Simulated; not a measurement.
## WC-type AcB

The computed numbers are results of r²SCAN, scalar-relativistic (no spin polarisation) in a plane-wave PAW code at 600 eV, Γ-centred 10×10×10 mesh, 0.05 eV Gaussian smearing; PAW files: the program's generated set soft_2.

```
Ac B
1.0
     4.13275    0.00000    0.00000
    -2.06637    3.57907    0.00000
     0.00000    0.00000    3.42017
Ac B
1 1
Direct
  0.00000 0.00000 0.00000
  0.66667 0.33333 0.50000
```

The cell came from substitution into a structure type; whether the compound takes it is for experiment to say.

The cell is relaxed to zero pressure at this level.

The cell has space group P-6m2 (read at 0.01 Å). In it the stress is 0.03, 0.03, -0.07, 0.00, 0.00, 0.00 GPa, so the shape isn't fully relaxed, and the largest force component 0.000 eV/Å. Each change below starts from this cell, without further relaxation. Stress is in GPa, positive in compression, in the order xx, yy, zz, yz, xz, xy; energies are counted from the cell above and are free energies with the smearing's entropy, which match forces and stress in a metal.

Q: What happens when atom 2 (B) is moved by 0.12 Å along z?

A: The energy changes by 22.1 meV per cell, and the force on it along the shift is -0.363 eV/Å (−F/u = 3.03 eV/Å²). Stress: 0.11, 0.11, 0.36, 0.00, 0.00, 0.00.
```tsv
atom	Fx (eV/Å)	Fy	Fz
Ac1	0.000	0.000	0.363
B2	0.000	0.000	-0.363
```
In a harmonic crystal the energy would rise by −½F·u = ½ × 3.03 × 0.12² eV = 21.8 meV, which matches.

Q: A single strain component, atoms carried along, gave the stress 0.45, 0.45, 2.74, 0.00, 0.00, 0.00. Which component, and about how large?

A: An engineering strain of -2 % in zz; the energy changes by 8.1 meV per cell.

Q: All atoms and the cell are disturbed at random:
```xyz
2
Lattice="4.1276 -0.0472 -0.0147 -2.1047 3.5713 -0.0030 -0.0122 -0.0099 3.4695" Properties=species:S:1:pos:R:3 pbc="T T T"
Ac   -0.0737    0.0104    0.0795
B     2.1178    1.1437    1.6445
```
Give the energy change, the stress and the forces.

A: 58.8 meV per cell; stress 0.38, 0.49, 0.45, 0.18, -0.72, -0.25 GPa.
| atom | Fx (eV/Å) | Fy | Fz |
| --- | --- | --- | --- |
| Ac1 | 0.247 | -0.053 | -0.444 |
| B2 | -0.247 | 0.053 | 0.444 |

Spin–orbit coupling, which matters for such heavy elements, is left out.

Time and hardware: 4 timed runs behind this (r2SCAN single point; inputs of 2 atoms) took 26 s to 2.4 min of wall time each, on 2 threads (processor not recorded). The program was a development build.
